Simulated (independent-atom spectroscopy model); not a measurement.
**X-ray reflectivity of CeO₂ / GaAs**

Model calculation of the specular X-ray reflectivity by Parratt recursion with Névot-Croce roughness and Henke factors; no beam divergence or background; θ is the grazing angle of incidence, not 2θ. Photon energy 8047.8 eV; layers from the top.

```
layer  density (g/cm³)  thickness (nm)  roughness of its top (nm)
 CeO₂             6.39            10.4                       0.16
 GaAs             5.32       substrate                       0.74
```

(θ (°), log₁₀ R): (0.100, -0.04), (0.150, -0.06), (0.200, -0.09), (0.250, -0.13), (0.300, -0.25), (0.350, -0.62), (0.400, -0.93), (0.450, -1.29), (0.500, -1.68), (0.550, -2.00), (0.600, -2.17), (0.650, -2.23), (0.700, -2.29), (0.750, -2.40), (0.800, -2.55), (0.850, -2.75), (0.900, -2.94), (0.950, -3.07), (1.000, -3.12), (1.050, -3.14), (1.100, -3.18), (1.150, -3.25), (1.200, -3.35), (1.250, -3.48), (1.300, -3.60), (1.350, -3.69), (1.400, -3.73), (1.450, -3.76), (1.500, -3.79), (1.550, -3.84), (1.600, -3.91), (1.650, -3.99), (1.700, -4.08), (1.750, -4.15), (1.800, -4.19), (1.850, -4.23), (1.900, -4.26), (1.950, -4.30), (2.000, -4.35), (2.050, -4.41), (2.100, -4.47), (2.150, -4.52), (2.200, -4.57), (2.250, -4.61), (2.300, -4.64), (2.350, -4.68), (2.400, -4.72), (2.450, -4.77), (2.500, -4.81), (2.550, -4.86)

The reflectivity stays below one half from 0.35° on. Away from its ends the grid shows no minima deeper than 0.02 in log₁₀ R, and log₁₀ R is -4.9 at 2.55°.
